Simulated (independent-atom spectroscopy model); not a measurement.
Calculated for a thin film: kinematic factor at the mean atomic weight, Rutherford cross section in the laboratory frame with L'Ecuyer screening, area = atoms × cross section. Energy loss, isotope splitting and nuclear resonances are left out, resolution is ideal, and atoms about as light as the ion give no peak. Conditions: 2 MeV ⁴He ions, scattering angle 150°.

Question: Which composition gives this spectrum?

| energy (keV) | relative intensity |
| --- | --- |
| 1711 | 29.2 |
| 1853 | 100.0 |

In this model the signal per atom, relative to the largest, is 0.292 for the peak at 1711, 1.00 for the peak at 1853.

A. MoPt
B. Mo₃Pt
C. MoPt₂
D. Mo₂Pt

Answer: A. Assignments: 1711 Mo, 1853 Pt. Intensity over signal per atom gives Mo 29.2/0.292 ≈ 100, Pt 100.0/1.00 ≈ 100, in the ratio 1 : 1.
